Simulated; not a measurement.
An input:

Input:
```yaml
crystal:
  lattice:
    - [3.9968466352, 2.2063710961, 0.0]
    - [-3.9968466352, 2.2063710961, 0.0]
    - [-0.1071853625, 0.0, 5.2910466277]
  atoms:
    - { symbol: Te, position: [0.2432856612, 0.2432856612, 0.5] }
    - { symbol: Se, position: [0.7685618707, 0.9881524682, 0.8409927303] }
    - { symbol: Se, position: [0.9881524682, 0.7685618707, 0.1590072697] }
kpoints:
  mp_grid: { grid: [7, 7, 5] }
  band_path:
    path:
      - [[0.0, 0.0, 0.0], [0.3262149817, 0.3262149817, 0.0]]  # Γ-C
      - [[-0.3262149817, 0.6737850183, 0.0], [-0.5, 0.5, 0.0], [0.0, 0.0, 0.0], [-0.5, 0.5, 0.5], [-0.3238833393, 0.6761166607, 0.5]]  # C_2-Y_2-Γ-M_2-D
      - [[0.3238833393, 0.3238833393, 0.5], [0.0, 0.0, 0.5], [0.0, 0.0, 0.0]]  # D_2-A-Γ
      - [[0.0, 0.5, 0.5], [0.0, 0.0, 0.0], [0.0, 0.5, 0.0]]  # L_2-Γ-V_2
      - [VBM, CBM]
    npoints: 12
hamiltonian:
  xc: r2scan
  pseudopotentials: { paw: { folder: ./paw }, kind: paw }
scf:
  n_extra_bands: 8
  convergence: { dr2_threshold: 0.0000000001 }
  occupations: { method: fixed }
checkpoint: { write: static.run }
output:
  forces: true
  stress: true
  eigenvalues: true
  cutoff_correction: 700 eV
  dos:
    e_range: [-15.0, 12.0]
    de: 0.05
    nscf_kmesh: { grid: [11, 11, 8] }
    projected: { site_lists: { cell: [Se, Te] } }
```

Task: How many symmetry operations and irreducible k-points will the run report?

Result: 2 operations, 72 of 245 k-points.

Task: With a cutoff of 500 eV, how many plane waves at Γ?

Result: 2369.

It took roughly 7 core-minutes on shared server cores.

Space group C2. The first step of the workflow began from a Materials Project structure, measured or hypothetical; the Crystallography Open Database copy checked does not list it. Its standing as an ambient phase is unchecked. Symmetry was held in the r²SCAN relaxation; whether a distortion lowers the energy is not shown. A crystal of weakly bound chains computed without a dispersion correction: the cell and the soft elastic constants depend strongly on that. Spin–orbit coupling is left out wherever it is not named.

Potentials: the earlier of the program's two PAW sets. The files were generated under PBE; for other functionals the program regenerates the frozen cores, and for LDA and PBEsol the local potential too.

The program is a plane-wave DFT code.
